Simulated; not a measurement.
ScOF:
Space group Pca2₁ (No. 29); a = 5.194 Å, b = 5.040 Å, c = 5.140 Å, α = 90.00°, β = 90.00°, γ = 90.00°

```json
[
 {"atom": "Sc", "site": "4a", "symmetry": "1", "x": "0.0244", "y": "0.3044", "z": "0.2420"},
 {"atom": "F", "site": "4a", "symmetry": "1", "x": "0.3675", "y": "0.0627", "z": "0.1264"},
 {"atom": "O", "site": "4a", "symmetry": "1", "x": "0.2560", "y": "0.5359", "z": "0.4876"}
]
```

Relaxed at zero pressure with r²SCAN in a plane-wave PAW code.

Problem. The volume is lowered by 6 % and shape and atoms relax at that volume. What pressure results, and how do the axes share the change?

Solution. 10.8 GPa; a -1.8 %, b -2.2 %, c -2.2 %; the energy rises by 21 meV/atom.

Problem. The gap sampled on the k-mesh is 5.01 eV before. And after?

Solution. 5.06 eV.

Problem. Give the new structure.

Solution. 
Space group Pca2₁ (No. 29); a = 5.1012 Å, b = 4.9305 Å, c = 5.0285 Å, α = β = γ = 90.00°

| atom | site | symmetry | x | y | z |
|---|---|---|---|---|---|
| Sc | 4a | 1 | 0.0269 | 0.3023 | 0.2425 |
| F | 4a | 1 | 0.3718 | 0.0683 | 0.1251 |
| O | 4a | 1 | 0.2541 | 0.5423 | 0.4884 |

The phase is kept; no other phase was compared at this pressure.

Space group Pca2_1. The start of the workflow was typed in or built on a structure type; neither database checked (COD, Materials Project) lists it. Whether it is the stable phase at ambient conditions was not checked. The cell was relaxed with r²SCAN under the symmetry of its start; whether a distortion lowers the energy is not shown. No spin polarisation was allowed.

Potentials: the earlier of the program's two PAW sets. The files were generated under PBE; for other functionals the program regenerates the frozen cores, and for LDA and PBEsol the local potential too.
